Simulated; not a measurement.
Input:

Gd$_{2}$O$_{3}$:
```yaml
crystal:
  lattice:
    - [-5.42665, 5.42665, 5.42665]
    - [5.42665, -5.42665, 5.42665]
    - [5.42665, 5.42665, -5.42665]
  atoms:
    - { symbol: Gd, position: [0.50000, 0.50000, 0.50000] }
    - { symbol: Gd, position: [0.50000, 0.00000, 0.00000] }
    - { symbol: Gd, position: [0.00000, 0.50000, 0.00000] }
    - { symbol: Gd, position: [0.00000, 0.00000, 0.50000] }
    - { symbol: Gd, position: [0.21856, 0.96856, 0.25000] }
    - { symbol: Gd, position: [0.78144, 0.03144, 0.75000] }
    - { symbol: Gd, position: [0.28144, 0.53144, 0.75000] }
    - { symbol: Gd, position: [0.71856, 0.46856, 0.25000] }
    - { symbol: Gd, position: [0.25000, 0.21856, 0.96856] }
    - { symbol: Gd, position: [0.75000, 0.78144, 0.03144] }
    - { symbol: Gd, position: [0.75000, 0.28144, 0.53144] }
    - { symbol: Gd, position: [0.25000, 0.71856, 0.46856] }
    - { symbol: Gd, position: [0.96856, 0.25000, 0.21856] }
    - { symbol: Gd, position: [0.03144, 0.75000, 0.78144] }
    - { symbol: Gd, position: [0.53144, 0.75000, 0.28144] }
    - { symbol: Gd, position: [0.46856, 0.25000, 0.71856] }
    - { symbol: O, position: [0.77002, 0.54133, 0.52995] }
    - { symbol: O, position: [0.22998, 0.45867, 0.47005] }
    - { symbol: O, position: [0.51139, 0.24008, 0.97005] }
    - { symbol: O, position: [0.48861, 0.75992, 0.02995] }
    - { symbol: O, position: [0.72998, 0.25992, 0.77131] }
    - { symbol: O, position: [0.27002, 0.74008, 0.22869] }
    - { symbol: O, position: [0.98861, 0.95867, 0.72869] }
    - { symbol: O, position: [0.01139, 0.04133, 0.27131] }
    - { symbol: O, position: [0.52995, 0.77002, 0.54133] }
    - { symbol: O, position: [0.47005, 0.22998, 0.45867] }
    - { symbol: O, position: [0.97005, 0.51139, 0.24008] }
    - { symbol: O, position: [0.02995, 0.48861, 0.75992] }
    - { symbol: O, position: [0.77131, 0.72998, 0.25992] }
    - { symbol: O, position: [0.22869, 0.27002, 0.74008] }
    - { symbol: O, position: [0.72869, 0.98861, 0.95867] }
    - { symbol: O, position: [0.27131, 0.01139, 0.04133] }
    - { symbol: O, position: [0.54133, 0.52995, 0.77002] }
    - { symbol: O, position: [0.45867, 0.47005, 0.22998] }
    - { symbol: O, position: [0.24008, 0.97005, 0.51139] }
    - { symbol: O, position: [0.75992, 0.02995, 0.48861] }
    - { symbol: O, position: [0.25992, 0.77131, 0.72998] }
    - { symbol: O, position: [0.74008, 0.22869, 0.27002] }
    - { symbol: O, position: [0.95867, 0.72869, 0.98861] }
    - { symbol: O, position: [0.04133, 0.27131, 0.01139] }
```

This is the PBE-relaxed structure. The run started spin-polarised and ended ferromagnetic.

### Question
All from plane-wave PAW PBE, unless another level is named. Estimate the hole effective mass, band 3 of 3 at the edge.

### Answer
0.67 along [100], 0.80 along [110], 0.85 along [111] (mₑ).

### Question
Predict the hole effective mass, band 2 of 3 at the edge.

### Answer
5.7 along [100], 2.5 along [110], 3.1 along [111] (mₑ).

### Question
What about the valence-band maximum?

### Answer
at Γ.

### Question
Give the weight of the valence-edge state by species (Voronoi cells).

### Answer
O 74 %, Gd 26 %.

### Question
And the weight of the conduction-edge state by species (Voronoi cells)?

### Answer
Gd 73 %, O 27 %.

Space group Ia-3 (bixbyite). The cell was relaxed with PBE under the symmetry of its start. Spin order of the final state: ferromagnetic, the only order run, not a proven ground state. The 4f shell is in the valence, and the state reached may lie above the lowest one. The program gave a warning on the electronic state, which may not be the lowest. No Hubbard U is applied. Scalar-relativistic: spin–orbit coupling is off unless named, which matters more the heavier the elements.

Potentials: the later of the program's two PAW sets.

Edges and masses are those of Kohn–Sham bands, whose gap is no quasiparticle gap.
